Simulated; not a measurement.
# Elastic constants of FeB₂ at 6 GPa (stress–strain coefficients): input and output

Computed with an electronic-structure code, DFT PBEsol, scalar-relativistic, plane waves, PAW.

Launched with:
```bash
dft run input.yaml --threads 1 --pin off --max-ram 3072MiB --backend cpu --events-out ev --progress --plain --runs-dir out
```

Input (bare energies are in eV):
```yaml
crystal:
  lattice:
    - [3.0153401511, 0.0, 0.0]
    - [-1.5076700756, 2.6113611719, 0.0]
    - [0.0, 0.0, 2.6290595581]
  atoms:
    - { symbol: Fe, position: [0.0, 0.0, 0.0], spin: 0.6 }
    - { symbol: B, position: [0.3333333333, 0.6666666667, 0.5] }
    - { symbol: B, position: [0.6666666667, 0.3333333333, 0.5] }
basis:
  ecutwfc: 420
kpoints:
  mp_grid: { grid: [18, 18, 16] }
hamiltonian:
  xc: pbesol
scf:
  occupations: { method: gaussian, width: 0.2 }
output:
  forces: true
  stress: true
  eigenvalues: true
  populations: true
magnetization:
  spin_polarized: true
elastic:
  mode: relaxed_ion
  amplitude: 0.005
  stencil: two_point
```

From the output:
```
--- Elastic constants: 3 strain directions × 2 members + reference (group order 24) ---
  dense FFT box of the reference and of every strained cell: 24×24×18
  strains applied: 11, 33, 23; error gains: componentwise 1.00 (the most a stress slope's error grows in a printed constant), spectral 1.41 (1 for all six strains in a standard setting)
  C = ∂σ_k/∂η_j (tension-positive GPa; Voigt order 11 22 33 23 13 12):
       616.999    248.644    254.461      0.000      0.000      0.000
       248.644    616.999    254.461      0.000      0.000      0.000
       254.145    254.145    334.613      0.000      0.000     -0.000
         0.000      0.000      0.000    157.145     -0.000      0.000
         0.000      0.000      0.000      0.000    157.145      0.000
         0.000     -0.000      0.000      0.000      0.000    184.177
  reference stress σ⁰ (GPa):     -6.000     -6.000     -5.999     -0.000     -0.000     -0.000
  C* (energy form; C + prestress term) asymmetry max|C*_kj − C*_jk| = 3.143e-1 GPa — a small one proves nothing (zero by symmetry where the batch's group is 432, −43m or m−3m); a large one is finite-difference/SCF noise where every solve ...
  moduli (Voigt/Reuss/Hill, GPa): K = 342.57/309.69/326.13   G = 153.78/137.34/145.56   E = 380.13   ν = 0.306
  mechanically stable: yes (min eigenvalue of sym C = 153.10 GPa)
  the stresses are not corrected for the forces that the relaxations left standing (`elastic.f_tol`)
  strain η (Voigt 11):  stress-route row diagonal C_11 = 617.00 GPa, energy-path curvature d²(F+E_count+ΔE)/dδ²/Ω₀ = 616.31 GPa
         δ    σ_11 (GPa) F (eV) n_scf n_hpsi n_pw
    -5.000e-3      -9.1272       -4754.5564680       2  240365    417   relax 3 steps, max|allowed force component| 1.12e-5 eV/Å
     5.000e-3      -2.9572       -4754.5642329       2  239629    419   relax 3 steps, max|allowed force component| 8.74e-8 eV/Å
  strain η (Voigt 33):  stress-route row diagonal C_33 = 334.61 GPa, energy-path curvature d²(F+E_count+ΔE)/dδ²/Ω₀ = 335.57 GPa
         δ    σ_33 (GPa) F (eV) n_scf n_hpsi n_pw
    -5.000e-3      -7.6550       -4754.5569297      12  257752    417   relax 0 steps, max|allowed force component| 2.16e-16 eV/Å
     5.000e-3      -4.3088       -4754.5646752      12  249910    423   relax 0 steps, max|allowed force component| 1.05e-16 eV/Å
  strain η (Voigt 23):  stress-route row diagonal C_44 = 157.14 GPa, energy-path curvature d²(F+E_count+ΔE)/dδ²/Ω₀ = 160.01 GPa
         δ    σ_23 (GPa) F (eV) n_scf n_hpsi n_pw
    -5.000e-3      -0.7857       -4754.5610875       2  403519    417   relax 3 steps, max|allowed force component| 8.36e-7 eV/Å
     5.000e-3       0.7857       -4754.5610875       2  403617    417   relax 3 steps, max|allowed force component| 8.36e-7 eV/Å
--- Löwdin populations: 3 sites ---
  site symbol q [e]    m [muB]
     0     Fe     15.3438     0.5573
     1      B      3.2908     0.0178
     2      B      3.2908     0.0178
  spilling = 0.003393 (of n_electrons = 22.000000)
```

The run took 9.3 min on 1 thread of Arm Neoverse V2 (shared host), peak memory 1.1 GiB.

In a metal, frequencies and elastic constants depend on the k mesh and the smearing, soft modes and shear constants most. Other phases may be more stable at this pressure.